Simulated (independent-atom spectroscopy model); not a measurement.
**CuClF₁₀: electron backscattering and penetration**

Material: CuClF₁₀, density 3.087 g/cm³ (from a DFT-relaxed cell). Monte Carlo simulation with 6000 electron tracks, free-atom Dirac elastic cross sections and the Joy-Luo stopping power; no straggling, secondaries or channelling.

Beam tilt 0° from the normal.

```tsv
beam (keV)	backscatter coefficient	mean exit energy / beam energy	depth holding 99 % of tracks (nm)	median deposition depth (nm)	radius holding 90 % of exits (nm)
5	0.16	0.62	280	100	160
20	0.15	0.59	2900	1100	1800
50	0.15	0.59	14000	5400	8900
```

Run: 1.1 s of CPU time on 1 thread of Intel(R) Xeon(R) Processor @ 2.60GHz (shared host), peak memory 0.87 GiB.
